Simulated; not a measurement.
Relaxed candidate structures of InSb:

A. P6₃/mmc (No. 194), hP12, AFLOW prototype AB_hP12_194_af_bf (as in MoC); a = 4.3419 Å, b = 4.3419 Å, c = 21.0468 Å, α = 90.00°, β = 90.00°, γ = 120.00°; In 2b (0.000, 0.000, 0.250); In 4f (0.667, 0.333, 0.081); Sb 2a (0.000, 0.000, 0.000); Sb 4f (0.333, 0.667, 0.166)

B. P6₃/mmc (No. 194), hP4; a = 5.0359 Å, b = 5.0359 Å, c = 6.2005 Å, α = 90.00°, β = 90.00°, γ = 120.00°; In 2c (0.333, 0.667, 0.250); Sb 2d (0.667, 0.333, 0.250)

C. F-43m (No. 216), cF8, zinc blende type; a = b = c = 6.5572 Å, α = β = γ = 90.00°; In 4d (0.750, 0.750, 0.750); Sb 4a (0.000, 0.000, 0.000)

**Question.** Put the candidates in order of energy per atom, lowest first, for r2SCAN (plane waves to 500 eV, PAW, scalar-relativistic).

**Answer.** C (reference), A (+0.23 eV/atom), B (+0.27 eV/atom)

 The wurtzite and 4H stackings are left out. Each run could gain symmetry but not lose that of its start, so entries can be saddle points. From databases, or of a type measured for this composition: F-43m, cF8, zinc blende type; the others are generated cells (placed on structure types, drawn at random, substituted or restacked) that were not matched to a known phase here. Energies are at zero temperature and pressure, without zero-point motion. The runs use different k-meshes, so differences are rounded accordingly. No spin polarisation in the result. Spin-orbit coupling is missing; with elements this heavy it can move band edges by tenths of an eV or more.
